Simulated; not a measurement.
Ag:
Space group Fd-3m, origin choice 1 (No. 227); a = b = c = 7.543 Å, α = β = γ = 90.00°

```json
[
 {"atom": "Ag", "site": "8a", "symmetry": "-43m", "x": "0.0000", "y": "0.0000", "z": "0.0000"},
 {"atom": "Ag", "site": "16d", "symmetry": ".-3m", "x": "0.6250", "y": "0.6250", "z": "0.6250"}
]
```
(The calculation used a cell of 6 atoms; values per cell refer to that cell.)

Relaxed with PBEsol.

### Question
Decompose the optical modes at the zone centre into irreducible representations, and say which are infrared and Raman allowed.

### Answer
Point group m-3m: Γ_opt = A2u + Eu + 2T1u + T2g + T2u. Infrared: T1u. Raman: T2g.

### Question
Assign frequencies (DFPT, plane-wave PAW PBEsol).

### Answer
T2u 55i, T2g 45, T1u 63, Eu 137, T1u 200, A2u 291 cm⁻¹.

The start of the workflow was typed in or built on a structure type; neither database checked (COD, Materials Project) lists it. It is not the phase usual at ambient conditions (space group No. 225). Symmetry was held in the PBEsol relaxation. At this level the phase is dynamically unstable (imaginary phonons). No spin polarisation was allowed. As this level gives no gap, phonon frequencies hold no LO–TO term and depend on the k-mesh and smearing (Fermi–Dirac, 0.1 eV here).

Potentials: the earlier of the program's two PAW sets. The files were generated under PBE; for other functionals the program regenerates the frozen cores, and for LDA and PBEsol the local potential too.
